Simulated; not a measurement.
Relaxed-ion elastic tensor of GaP (wurtzite, P6_3mc) in GPa (Voigt order), the unnamed program at the PBEsol level (PAW); density 4.16 g/cm³, 20.10 Å³ per atom.

|  | 1 | 2 | 3 | 4 | 5 | 6 |
|---|---|---|---|---|---|---|
| 1 | 161 | 53.8 | 36.0 | 0.0 | 0.0 | 0.0 |
| 2 | 53.8 | 161 | 36.0 | 0.0 | 0.0 | 0.0 |
| 3 | 36.0 | 36.0 | 189 | 0.0 | 0.0 | 0.0 |
| 4 | 0.0 | 0.0 | 0.0 | 42.6 | 0.0 | 0.0 |
| 5 | 0.0 | 0.0 | 0.0 | 0.0 | 42.6 | 0.0 |
| 6 | 0.0 | 0.0 | 0.0 | 0.0 | 0.0 | 53.8 |

Task: Is the crystal mechanically stable?

Result: Yes: the smallest eigenvalue of C is 42.6 GPa.

Task: Work out the Voigt, Reuss and Hill averages.

Result: K_V = 84.8, K_R = 84.7, K_H = 84.8; G_V = 53.5, G_R = 51.3, G_H = 52.4 GPa.

Task: Give Young's modulus, Poisson's ratio, Pugh's ratio and the universal anisotropy index.

Result: E = 9KG/(3K + G) = 130 GPa; ν = 0.24; K/G = 1.62 (brittle by the Pugh limit of 1.75); A_U = 5G_V/G_R + K_V/K_R − 6 = 0.22.

Task: Estimate the sound speeds and the Debye temperature.

Result: v_l = √((K + 4G/3)/ρ) = 6100 m/s, v_t = √(G/ρ) = 3550 m/s, mean 3940 m/s; Θ = (h/k)(3n/4πV)^(1/3) v_m = 431 K.

Task: Solve the Christoffel equation for the three sound speeds along x, y, z.

Result: Eigenvalues of C_ijkl n_j n_l equal ρv² (piezoelectric stiffening left out). In km/s, slowest first: x 3.20, 3.60, 6.23; y 3.20, 3.60, 6.23; z 3.20, 3.20, 6.73.

Task: How much does each axis shrink under pressure?

Result: Linear compressibilities β_i = Σ_j S_ij (j = 1 to 3): x 4.0, y 4.0, z 3.8 per TPa.

The workflow started from a Materials Project entry (that database holds measured and hypothetical structures alike); the Crystallography Open Database copy checked does not list it. It is not the phase usual at ambient conditions (space group No. 216). The PBEsol relaxation kept the symmetry of its start; whether a distortion lowers the energy is not shown. Scalar-relativistic: spin–orbit coupling is off unless named, which matters more the heavier the elements.

Potentials: the later of the program's two PAW sets.
